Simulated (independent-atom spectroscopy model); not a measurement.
**X-ray reflectivity of CdTe / GaAs**

Model calculation of the specular X-ray reflectivity by Parratt recursion with Névot-Croce roughness and Henke factors; no beam divergence or background; θ is the grazing angle of incidence, not 2θ. Photon energy 10000 eV; layers from the top.

```tsv
layer	density (g/cm³)	thickness (nm)	roughness of its top (nm)
CdTe	5.61	5.57	0.81
GaAs	5.32	substrate	0.2
```

```csv
θ (°),log₁₀ R
0.1,-0.03
0.15,-0.05
0.2,-0.08
0.25,-0.48
0.3,-1.16
0.35,-1.53
0.4,-1.83
0.45,-2.10
0.5,-2.37
0.55,-2.63
0.6,-2.90
0.65,-3.18
0.7,-3.43
0.75,-3.66
0.8,-3.83
0.85,-3.95
0.9,-4.05
0.95,-4.15
1,-4.26
1.05,-4.41
1.1,-4.59
1.15,-4.80
1.2,-5.07
1.25,-5.40
1.3,-5.82
1.35,-6.28
1.4,-6.48
1.45,-6.31
1.5,-6.16
1.55,-6.10
1.6,-6.11
1.65,-6.17
1.7,-6.29
1.75,-6.46
1.8,-6.66
1.85,-6.90
1.9,-7.14
1.95,-7.30
2,-7.34
2.05,-7.31
2.1,-7.27
2.15,-7.26
2.2,-7.27
2.25,-7.30
2.3,-7.36
2.35,-7.42
2.4,-7.49
2.45,-7.56
2.5,-7.62
2.55,-7.67
2.6,-7.72
2.65,-7.77
2.7,-7.81
2.75,-7.85
2.8,-7.90
2.85,-7.94
2.9,-7.99
2.95,-8.03
3,-8.08
3.05,-8.12
```

The reflectivity stays below one half from 0.25° on. Away from its ends the grid shows 2 minima deeper than 0.02 in log₁₀ R, and log₁₀ R is -8.1 at 3.05°.
